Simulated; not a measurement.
BRh:
```
BRh
1.0
    2.68050     0.00000     0.00000
    0.00000     2.68050     0.00000
    0.00000     0.00000     2.68050
Rh B
1 1
Direct
  0.00000   0.00000   0.00000
  0.50000   0.50000   0.50000
```

Relaxed with PBEsol. Special points in fractions of this cell's reciprocal vectors: Γ (0.000, 0.000, 0.000); X (0.000, 0.500, 0.000); M (0.500, 0.500, 0.000); R (0.500, 0.500, 0.500).

### Question
List the band energies nearest the Fermi level at these points for the unnamed program at the PBEsol level (PAW).

### Answer
In eV from the Fermi level; about four levels below and three above (degenerate sets whole), none deeper than 8.9 eV; points with the same levels are listed once.

```
k                          below                     above
-  -----------------------------  ------------------------
Γ  -6.44 -6.44 -1.61 -1.61 -1.61            2.05 2.05 2.05
X        -5.70 -4.47 -4.47 -1.37            0.64 7.01 7.01
M  -4.22 -4.22 -3.18 -3.18 -0.09            3.49 4.22 7.33
R        -8.35 -8.35 -8.35 -2.41  0.03 0.03 5.94 5.94 5.94
```

Space group Pm-3m (CsCl type). The cell is a constructed one: a structure type filled with these elements; neither database checked (COD, Materials Project) lists it. Its standing as an ambient phase is unchecked. The cell was relaxed with PBEsol under the symmetry of its start. At this level the phase is dynamically unstable (imaginary phonons). No spin polarisation was allowed. Scalar-relativistic: spin–orbit coupling is off unless named, which matters more the heavier the elements.

Potentials: the earlier of the program's two PAW sets. The files were generated under PBE; for other functionals the program regenerates the frozen cores, and for LDA and PBEsol the local potential too.
